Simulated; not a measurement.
As:
```
As
1.0
    5.54344     0.00000     0.00000
    0.00000     6.48083     0.00000
    0.00000     0.00000    29.00000
As
6
Direct
  0.50000   0.35256   0.52697
  0.50000   0.64744   0.47303
  0.77096   0.15373   0.47526
  0.77096   0.84627   0.52474
  0.22904   0.15373   0.47526
  0.22904   0.84627   0.52474
```
Free-standing layer in the xy plane with vacuum along z and no interaction between images.

Relaxed with r²SCAN+D4.

All from plane-wave PAW r²SCAN+D4, unless another level is named. Give the electron affinity (Kohn–Sham).

4.89 eV.

Predict the electron effective mass, in the valley on the X–S line, 64 % of the way from X.

0.059 along x, 2.1 along y (mₑ).

Give the ionisation potential (Kohn–Sham).

5.12 eV.

Space group P2/m. The layer was typed in or built on a layer type; whether it exists free-standing was not checked. The cell was relaxed with r²SCAN+D4 under the symmetry of its start; whether a distortion lowers the energy is not shown. Spin–orbit coupling is left out wherever it is not named.

Potentials: the later of the program's two PAW sets.

Edges and masses are those of Kohn–Sham bands, whose gap is no quasiparticle gap.
